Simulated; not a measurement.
Bi2Se3 in space group R-3m (No. 166; Bi on 6c, Se on 3a, Se on 6c) at seven volumes, r²SCAN+D4 in a plane-wave PAW code, shape and atoms relaxed at each. One row is withheld.

```csv
V (Å³/atom),P (GPa),gap on the k-mesh (eV)
26.656,4.26,0.36
27.535,?,?
28.414,1.01,0.55
29.293,0.00,0.68
30.171,-0.66,0.81
31.050,-1.00,0.96
31.929,-1.08,1.06
```

Fit the shown pressures and predict the withheld one.

P = (3/2)B₀(x^(7/2) − x^(5/2))[1 + (3/4)(B′ − 4)(x − 1)] with x = (V₀/V)^(2/3). Least squares on the six rows gives V₀ = 29.296 Å³/atom, B₀ = 25.6 GPa, B′ = 13.48. At V = 27.535, x = 1.0422 and P = 2.34 GPa. The run itself gave 2.43 GPa.

Do the same for the gap.

A parabola in y = ln(V/V₀) gives E_g = 0.68 + (4.0)y + (6)y² eV; at y = -0.0620 that is 0.45 eV. The run gave 0.45 eV.

The cell was relaxed with r²SCAN+D4 under the symmetry of its start. Spin–orbit coupling is left out wherever it is not named.

Potentials: the earlier of the program's two PAW sets. The files were generated under PBE; for other functionals the program regenerates the frozen cores, and for LDA and PBEsol the local potential too.
